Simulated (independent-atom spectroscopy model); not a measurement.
Simulated ion backscattering from a thin film (Rutherford cross sections with L'Ecuyer screening, mean atomic weights, no energy loss or resonances); ideal resolution, and atoms about as light as the ion give no peak. Conditions: 2 MeV ⁴He ions, scattering angle 120°.

Q: Which composition gives this spectrum?

| energy (keV) | relative intensity |
| --- | --- |
| 1579 | 25.8 |
| 1695 | 100.0 |

In this model the signal per atom, relative to the largest, is 0.516 for the peak at 1579, 1.00 for the peak at 1695.

A. V₃Ge
B. V₅Ge₃
C. VGe₃
D. VGe₂

A: D. Assignments: 1579 V, 1695 Ge. Intensity over signal per atom gives V 25.8/0.516 ≈ 50, Ge 100.0/1.00 ≈ 100, in the ratio 1 : 2.
